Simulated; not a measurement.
## Two inputs for Sb2Se3

Cell: a COD entry.

Space group Pnma (No. 62); a = 11.7700, b = 3.9620, c = 11.6200 Å.

```
site  Wyckoff  site symmetry       x       y       z
 Sb1       4c            .m.  0.0305  0.2500  0.3280
 Sb5       4c            .m.  0.1478  0.7500  0.0397
 Se9       4c            .m.  0.0534  0.2500  0.8732
Se13       4c            .m.  0.1302  0.7500  0.4434
Se17       4c            .m.  0.2132  0.2500  0.1935
```

One atom of each set is listed.

Reference run. All values are calculated (DFT, PBE, plane waves and PAW, scalar-relativistic, 420 eV cutoff, Γ-centred 3×7×3 k-points, Fermi–Dirac smearing 0.02 eV), not measured.

Q: The input is changed as follows: `scf.occupations.width`: 0.02 → 0.2; `scf.algorithm`: not typed → density_mixing. What happens to V_zz (10²¹ V/m²) and η?

A: 

```tsv
site	V_zz reference	η reference	V_zz changed	η changed
Sb1	-13.00	0.42	-13.01	0.40
Sb5	-17.35	0.01	-17.18	0.00
Se9	16.66	0.82	16.39	0.83
Se13	-28.6	0.25	-28.2	0.26
Se17	9.08	0.66	9.09	0.67
```

The largest change of V_zz is on Se13, from -28.6 to -28.2. In per cent, |V_zz| changes by -1 to 0 on Sb, -2 to 0 on Se (all sites that start above 0.5). SCF iterations: 8 and 8. In the changed run the smearing of 0.20 eV is wide against a gap of 1.0 eV, yet the gradients stay close to the reference.

On the reference run: The largest force is 0.4 eV/Å, so the atoms aren't at the calculated equilibrium and relaxing them would move these values. Without spin–orbit coupling (the program notes it for Sb) the gradients can shift by some per cent, and by up to a factor of two, as the program warns. With these PAW files V_zz is typically within 2 to 3 % of all-electron values, but misses above 10 % occur on Sb.

Of two timed runs behind this (inputs of 20 atoms), the shorter took 53 s of wall time and the longer 54 s, on 2 threads of Intel Xeon Platinum 8488C (Sapphire Rapids). Launch command: `dft run input.yaml --threads 2 --pin off --max-ram 5120MiB --backend cpu --events-out ev --progress --plain --runs-dir out`. The hosts were shared, and the program was a development build.
